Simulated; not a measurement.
InAs:
```
InAs
1.0
    4.36558     0.00000     0.00000
   -2.18279     3.78070     0.00000
    0.00000     0.00000     7.17099
In As
2 2
Direct
  0.66667   0.33333   0.50041
  0.33333   0.66667   0.00041
  0.66667   0.33333   0.87509
  0.33333   0.66667   0.37509
```

Relaxed with PBE. Special points in fractions of this cell's reciprocal vectors: Γ (0.000, 0.000, 0.000); M (0.500, 0.000, 0.000); K (0.333, 0.333, 0.000); A (0.000, 0.000, 0.500); L (0.500, 0.000, 0.500); H (0.333, 0.333, 0.500).

List the band energies nearest the Fermi level at these points for PBE (plane waves, PAW).

In eV from the Fermi level; about four levels below and three above (degenerate sets whole), none deeper than 8.9 eV; points with the same levels are listed once.

```
k                    below                          above
-  -----------------------  -----------------------------
Γ    -0.53 -0.09 0.00 0.00                 0.60 3.73 3.73
M  -3.19 -2.13 -1.78 -0.94                 1.63 1.94 3.61
K  -3.51 -2.33 -2.33 -2.12                 2.65 3.84 3.84
A  -0.53 -0.53 -0.53 -0.53  1.11 1.11 4.35 4.35 4.35 4.35
L  -1.71 -1.71 -1.62 -1.62            1.36 1.36 3.14 3.14
H  -2.93 -2.93 -1.35 -1.35            2.05 2.05 4.58 4.58
```

Space group P6_3mc (wurtzite). The workflow started from a Materials Project entry (that database holds measured and hypothetical structures alike); the Crystallography Open Database copy checked does not list it. It is not the phase usual at ambient conditions (space group No. 216). Symmetry was held in the PBE relaxation; whether a distortion lowers the energy is not shown. The Fermi level of a semimetal is unsure by some 0.05 eV on such meshes. Spin–orbit coupling is left out wherever it is not named.

Potentials: the later of the program's two PAW sets.
